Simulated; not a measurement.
A starting guess for Nb:

```xyz
3
Lattice="4.6696 0.0000 0.0000 -2.3348 4.0440 0.0000 0.0000 0.0000 2.8596" Properties=species:S:1:pos:R:3 pbc="T T T"
Nb     0.0000     0.0000     0.0000
Nb     2.3348     1.3480     1.4298
Nb     0.0000     2.6960     1.4298
```

Q: What pressure does plane-wave PAW PBE find here?

A: 4.8 GPa.

Q: Cell and atoms are relaxed under the start's symmetry. What changes?

A: The volume grows by 2.6 % and the energy changes by -109 meV/atom; space group P6/mmm. Structure at the end of this first relaxation, on a coarse k-mesh:
```xyz
3
Lattice="4.8796 0.0000 0.0000 -2.4398 4.2258 0.0000 0.0000 0.0000 2.6863" Properties=species:S:1:pos:R:3 pbc="T T T"
Nb     0.0000     0.0000     0.0000
Nb     2.4398     1.4086     1.3432
Nb     0.0000     2.8172     1.3432
```

The start of the workflow was typed in or built on a structure type; neither database checked (COD, Materials Project) lists it. It is not the phase usual at ambient conditions (space group No. 229). The cell was relaxed with PBE under the symmetry of its start; its stability against distortions is not shown here. No spin polarisation was allowed.

Potentials: the earlier of the program's two PAW sets.
